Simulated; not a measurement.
hypothetical BeS (space group P6_422)

```
CELL_PARAMETERS angstrom
      3.45194     0.00000     0.00000
     -1.72597     2.98947     0.00000
      0.00000     0.00000     7.81166
ATOMIC_POSITIONS crystal
  Be 0.00000 0.50000 0.33333
  Be 0.50000 0.50000 0.66667
  Be 0.50000 0.00000 0.00000
  S  0.00000 0.50000 0.83333
  S  0.50000 0.50000 0.16667
  S  0.50000 0.00000 0.50000
```

The slice is a (0001) plane (indices of the conventional cell) through the point (0.000, 0.500, 0.333) (fractional), spanned by u = [110] and v = [1 -1 0] in vectors of this cell: u (3.45 Å) and v (5.98 Å, at 90° to u). It covers one period; positions are fractions (u, v).

The numbers are results of PBE (plane waves to 420 eV, PAW, scalar-relativistic), not measurements. k mesh 11×11×5. Near the nuclei the fields are pseudised (PAW); where an atom keeps semicore shells as valence, they peak there. BeS was placed on the given prototype; in this space group it isn't among the measured cells at hand, so it is a hypothetical phase, unless it forms under other conditions; the measured ambient cells at hand have space group No. 216. BeS was relaxed with its symmetry unable to fall. The relaxation of BeS began in P3_121 and ended in this group.

**Question.** Sketch the electron localisation function (ELF) on this plane as a map.

**Answer.** 
```
v \ u  0.00  0.17  0.33  0.50  0.67  0.83
-----  ----  ----  ----  ----  ----  ----
0.90   0.14  0.23  0.37  0.19  0.19  0.35
0.80   0.39  0.11  0.07  0.10  0.28  0.50
0.70   0.10  0.07  0.11  0.39  0.50  0.28
0.60   0.19  0.37  0.23  0.14  0.35  0.19
0.50   0.45  0.49  0.17     x  0.17  0.49
0.40   0.19  0.19  0.35  0.14  0.23  0.37
0.30   0.10  0.28  0.50  0.39  0.11  0.07
0.20   0.39  0.50  0.28  0.10  0.07  0.11
0.10   0.14  0.35  0.19  0.19  0.37  0.23
0.00      x  0.17  0.49  0.45  0.49  0.17
```

Values: electron localisation function (ELF). Points within 0.4 Å of a nucleus are blanked (x), as the pseudised field means little there.
